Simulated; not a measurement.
CeSi2Ru in space group P2_1/m (No. 11; Ce on 2e, Si on 2e, Si on 2e, Ru on 2e), plane-wave PAW PBE, all energies at zero smearing, with the estimated change up to a 700 eV cutoff added, with one set of potentials and settings (totals compare only within such a set). Cell of 8 atoms (2 Ce, 4 Si, 2 Ru): -27458.284 eV.

| element | reference phase | E (eV/atom) |
|---|---|---|
| Ce | Fm-3m, 1 atoms in the cell | -6575.5970 |
| Si | Fd-3m, 2 atoms in the cell | -635.8096 |
| Ru | P6_3/mmc, 2 atoms in the cell | -5878.6876 |

Formation energy per atom, worked out: (-27458.284 − 2×(-6575.5970) − 4×(-635.8096) − 2×(-5878.6876))/8 = -0.810 eV/atom (-78 kJ per mol of atoms), at 0 K, without zero-point energy or fitted corrections.

The first step of the workflow began from a Materials Project structure, measured or hypothetical; the Crystallography Open Database copy checked does not list it. Whether it is the stable phase at ambient conditions was not checked. Symmetry was held in the PBE relaxation; whether a distortion lowers the energy is not shown. Spin order of the final state: ferromagnetic, the only order run, not a proven ground state. Caveat: open 4f shells can settle in a state that is not the lowest. No Hubbard U is applied. The references are the lowest solids computed at this level, not always the standard phases. Scalar-relativistic: spin–orbit coupling is off unless named, which matters more the heavier the elements.

Potentials: the later of the program's two PAW sets.
